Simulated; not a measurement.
KNbO$_{3}$:
```
KNbO3
1.0
    3.97535     0.00000     0.00000
    0.00000     3.97535     0.00000
    0.00000     0.00000     4.10736
Nb K O
1 1 3
Direct
  0.50000   0.50000   0.45237
  0.00000   0.00000   0.93524
  0.50000   0.50000   0.90161
  0.50000   0.00000   0.40839
  0.00000   0.50000   0.40839
```

Relaxed with r²SCAN. The unnamed program at the r²SCAN level (PAW) gives a gap of 2.00 eV.

What gap does HSE06 give on the same cell (PAW)?

2.90 eV, 0.90 eV more. The hybrid was solved on a coarser mesh and at special points; its gap is the smallest among all of these.

```tsv
k	v1 r²SCAN	c1 r²SCAN	v1 HSE06	c1 HSE06
Γ	-0.91	2.00	-0.93	2.90
Z	-0.87	2.10	[?]	[?]
M	-0.03	4.74	-0.03	5.87
A	0.00	5.61	[?]	[?]
R	-0.31	4.60	[?]	[?]
X	-1.32	2.86	[?]	[?]
```

Top valence (v1) and lowest conduction level (c1) in eV from each method's valence maximum (which need not be a listed point): supply the withheld HSE06 values.


- A, v1 HSE06: 0.00
- A, c1 HSE06: 6.84
- R, v1 HSE06: -0.31
- R, c1 HSE06: 5.73
- X, v1 HSE06: -1.38
- X, c1 HSE06: 3.81
- Z, v1 HSE06: -0.90
- Z, c1 HSE06: 3.01

Cost on shared cores: the r²SCAN run (SCF on a 7×7×7 mesh, then bands and DOS) roughly 90 core-seconds, the HSE06 run (SCF on 4×4×4, then a few points) around 110 core-seconds (rough); the tasks are unlike.

Space group P4mm. This is a known high-temperature phase of the composition, computed here at zero pressure and temperature. The cell was relaxed with r²SCAN under the symmetry of its start. At this level the phase is dynamically unstable (imaginary phonons). The run is not spin-polarised. Spin–orbit coupling is left out wherever it is not named.

Potentials: the later of the program's two PAW sets.
